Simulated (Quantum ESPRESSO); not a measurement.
```yaml
crystal:
  lattice:
    - [3.97793, 2.29666, 3.12970]
    - [-3.97793, 2.29666, 3.12970]
    - [0.00000, -4.59332, 3.12970]
  atoms:
    - { symbol: Li, position: [0.74941, 0.56741, 0.06096] }
    - { symbol: Li, position: [0.25059, 0.43259, 0.93904] }
    - { symbol: Li, position: [0.06096, 0.74941, 0.56741] }
    - { symbol: Li, position: [0.93904, 0.25059, 0.43259] }
    - { symbol: Li, position: [0.56741, 0.06096, 0.74941] }
    - { symbol: Li, position: [0.43259, 0.93904, 0.25059] }
    - { symbol: Al, position: [0.50000, 0.50000, 0.50000] }
    - { symbol: Al, position: [0.00000, 0.00000, 0.00000] }
    - { symbol: H, position: [0.08894, 0.95173, 0.29502] }
    - { symbol: H, position: [0.91106, 0.04827, 0.70498] }
    - { symbol: H, position: [0.29502, 0.08894, 0.95173] }
    - { symbol: H, position: [0.70498, 0.91106, 0.04827] }
    - { symbol: H, position: [0.95173, 0.29502, 0.08894] }
    - { symbol: H, position: [0.04827, 0.70498, 0.91106] }
    - { symbol: H, position: [0.20509, 0.42670, 0.56941] }
    - { symbol: H, position: [0.79491, 0.57330, 0.43059] }
    - { symbol: H, position: [0.56941, 0.20509, 0.42670] }
    - { symbol: H, position: [0.43059, 0.79491, 0.57330] }
    - { symbol: H, position: [0.42670, 0.56941, 0.20509] }
    - { symbol: H, position: [0.57330, 0.43059, 0.79491] }
```
The geometry is a computed Materials Project entry, not a measured one. It is Li3AlH6 in R-3; whether this form has been observed was not checked. Stability against distortions was not tested.

A lattice sum over point charges, one formal value an element (Li +1, Al +3, H -1), with no Sternheimer factor, costs far less than a self-consistent run. Taken along the main axis of each site's self-consistent tensor, it gives:

```
site                               V along that axis, point charges (a.u.)
---------------------------------  ---------------------------------------
Al1 (atom 7)                                                         0.008
Al2 (atom 8)                                                        -0.006
H1 (atoms 9, 10, 11, 12, 13, 14)                                     0.137
H2 (atoms 15, 16, 17, 18, 19, 20)                                    0.134
```

Q: How do the values of PBE PAW (JTH datasets; density from pw.x of a modified build of Quantum ESPRESSO, gradients reconstructed from it by a script) compare?

A: 
```json
[
 {"site": "Al1", "Vzz, PAW (a.u.)": "0.070", "PAW over point charges": "8.3"},
 {"site": "Al2", "Vzz, PAW (a.u.)": "-0.041", "PAW over point charges": "6.6"},
 {"site": "H1", "Vzz, PAW (a.u.)": "0.065", "PAW over point charges": "0.5"},
 {"site": "H2", "Vzz, PAW (a.u.)": "0.064", "PAW over point charges": "0.5"}
]
```
  Cores are frozen. Against all-electron runs on small test molecules, this scheme's |Vzz| missed by −7 % on Al, −3 to +1 % on H.
